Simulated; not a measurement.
With plane-wave PAW PBE, CaCu5 in the hexagonal phase (P6/mmm; Ca on 1a, Cu on 2c, Cu on 3g) relaxes to a = 5.124 Å, c = 4.046 Å. Against the elements it lies at -0.13 eV/atom, with no fitted shifts.

Electronic character: metallic (no gap).

An equation-of-state fit gives a bulk modulus of 89.9 GPa. The relaxed-ion elastic constants in GPa are C11 = 133, C12 = 59.8, C13 = 66.3, C33 = 176, C44 = 43.3. The elastic constants imply a Debye temperature near 337 K. The highest mode at Γ lies at 250 cm⁻¹. Bader charges are Ca +1.36, Cu -0.29 to -0.26 e.

The first step of the workflow began from a Materials Project structure, measured or hypothetical; the Crystallography Open Database copy checked does not list it. Its standing as an ambient phase is unchecked. The cell was relaxed with PBE under the symmetry of its start; of distortions, only those at the zone centre were tested. The run is not spin-polarised. As this level gives no gap, shear constants depend on the k-mesh and smearing (Fermi–Dirac, 0.1 eV here). As this level gives no gap, phonon frequencies hold no LO–TO term and depend on the k-mesh and smearing (Fermi–Dirac, 0.1 eV here). Axis ratios of metals converge slowly with the k-mesh, so a and c are less sure than the volume. On the denser mesh and wider smearing of the elastic run this cell carries a stress of 0.4 GPa. The references are the lowest solids computed at this level, not always the standard phases.

Potentials: the later of the program's two PAW sets.
